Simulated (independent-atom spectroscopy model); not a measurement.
# X-ray reflectivity of Nb₂O₅ / MgO

Simulated: specular X-ray reflectivity by Parratt recursion with Névot-Croce roughness and Henke factors; no beam divergence or background; θ is the grazing angle of incidence, not 2θ. Photon energy 6930.3 eV; layers from the top.

```
layer  density (g/cm³)  thickness (nm)  roughness of its top (nm)
Nb₂O₅             4.34            6.47                       0.57
  MgO             3.58       substrate                       0.59
```

(θ (°), log₁₀ R): (0.100, -0.01), (0.150, -0.02), (0.200, -0.03), (0.250, -0.05), (0.300, -0.08), (0.350, -0.71), (0.400, -1.08), (0.450, -1.36), (0.500, -1.59), (0.550, -1.81), (0.600, -2.02), (0.650, -2.23), (0.700, -2.43), (0.750, -2.62), (0.800, -2.81), (0.850, -2.97), (0.900, -3.11), (0.950, -3.22), (1.000, -3.30), (1.050, -3.38), (1.100, -3.44), (1.150, -3.52), (1.200, -3.59), (1.250, -3.68), (1.300, -3.78), (1.350, -3.89), (1.400, -4.00), (1.450, -4.13), (1.500, -4.26), (1.550, -4.38), (1.600, -4.50), (1.650, -4.60), (1.700, -4.69), (1.750, -4.75), (1.800, -4.81), (1.850, -4.86), (1.900, -4.91), (1.950, -4.97), (2.000, -5.04), (2.050, -5.12), (2.100, -5.21), (2.150, -5.32), (2.200, -5.43), (2.250, -5.55), (2.300, -5.67), (2.350, -5.79), (2.400, -5.90), (2.450, -5.99), (2.500, -6.07), (2.550, -6.13)

The reflectivity stays below one half from 0.35° on. Away from its ends the grid shows no minima deeper than 0.02 in log₁₀ R, and log₁₀ R is -6.1 at 2.55°.
